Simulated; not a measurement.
Crystals of one structure type (rock salt) and one family of elements, relaxed and computed with PBEsol (plane waves, PAW).

| crystal | gap (eV) | electron conductivity mass (mₑ) |
|---|---|---|
| NaI | 3.59 | 0.26 |
| NaBr | 4.07 | 0.31 |
| KBr | 4.34 | 0.37 |
| CsCl | 4.89 | 0.40 |
| LiBr | 4.98 | ? |
| LiCl | 6.35 | 0.46 |
| LiF | 9.05 | 0.88 |

Fit a straight line to ln m* against ln E_g and predict the withheld value.

Least squares on the 6 shown rows: ln m* = 1.22 × ln E_g + (-2.879), with a scatter of 8 %. For LiBr this gives 0.40. The run itself gave 0.34, further off than the typical scatter, but LiCl, which is in the fit, lies about as far below the line. A line through so few crystals gives only a rough estimate.

Not the usual ambient phase: CsCl, rock salt. All cells were relaxed under the symmetry of their starts (and spin orders); stability against distortions was not tested throughout. Scalar-relativistic: spin–orbit coupling is off unless named, which matters more the heavier the elements.

Potentials: the later of the program's two PAW sets.
